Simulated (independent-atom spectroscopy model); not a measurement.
Simulated: specular X-ray reflectivity by Parratt recursion with Névot-Croce roughness and Henke factors; no beam divergence or background; θ is the grazing angle of incidence, not 2θ. Photon energy 17479.3 eV (λ = 0.7093 Å).

**Question.** A film of SiC lies on GaAs (density 5.32 g/cm³, roughness 0.33 nm). What thickness, density and surface roughness give this curve?

(θ (°), log₁₀ R): (0.100, -0.02), (0.150, -0.50), (0.200, -1.78), (0.250, -2.68), (0.300, -3.63), (0.350, -3.91), (0.400, -3.67), (0.450, -3.59), (0.500, -3.63), (0.550, -3.73), (0.600, -3.90), (0.650, -4.12), (0.700, -4.40), (0.750, -4.77), (0.800, -5.28), (0.850, -6.12), (0.900, -6.88), (0.950, -6.01), (1.000, -5.71), (1.050, -5.62), (1.100, -5.63), (1.150, -5.73), (1.200, -5.88), (1.250, -6.11), (1.300, -6.41), (1.350, -6.80), (1.400, -7.32), (1.450, -7.77), (1.500, -7.64), (1.550, -7.42), (1.600, -7.33), (1.650, -7.33), (1.700, -7.40), (1.750, -7.53), (1.800, -7.71), (1.850, -7.93), (1.900, -8.18), (1.950, -8.43), (2.000, -8.63), (2.050, -8.76), (2.100, -8.83), (2.150, -8.88), (2.200, -8.96)

**Answer.** The curve was made with thickness 3.53 nm, density 3.05 g/cm³ and roughness 0.47 nm. In a fit the fringe spacing fixes the thickness, the fringe contrast the density (the film is lighter than the substrate, whose critical angle can dominate), and the decay at high angle the roughness. Three successive clear minima on this grid, from 0.35° to 1.45°, give λ/(2Δsin θ) ≈ 3.7 nm without a refraction correction.
